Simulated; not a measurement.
Ta2NS2:
```yaml
crystal:
  lattice:
    - [3.31403, 0.00000, 0.00000]
    - [-1.65701, 2.87003, 0.00000]
    - [0.00000, 0.00000, 37.00000]
  atoms:
    - { symbol: S, position: [0.33333, 0.66667, 0.42641] }
    - { symbol: Ta, position: [0.66667, 0.33333, 0.46928] }
    - { symbol: N, position: [0.00000, 0.00000, 0.50000] }
    - { symbol: Ta, position: [0.33333, 0.66667, 0.53072] }
    - { symbol: S, position: [0.66667, 0.33333, 0.57359] }
```
The layer is periodic in x and y and isolated along z.

Relaxed with PBE.

Problem. All from PBE (plane waves, PAW), unless another level is named. Give the electronic character.

Solution. metallic.

Problem. And the work function?

Solution. 5.10 eV.

Problem. And the gap with spin–orbit coupling?

Solution. none.

Space group P-3m1 (M2XT2 MXene (fcc sites)-type). The layer was typed in or built on a layer type; whether it exists free-standing was not checked. The PBE relaxation kept the symmetry of its start; whether a distortion lowers the energy is not shown. The workflow began spin-polarised and lost its moments. Scalar-relativistic: spin–orbit coupling is off unless named, which matters more the heavier the elements.

Potentials: the later of the program's two PAW sets.
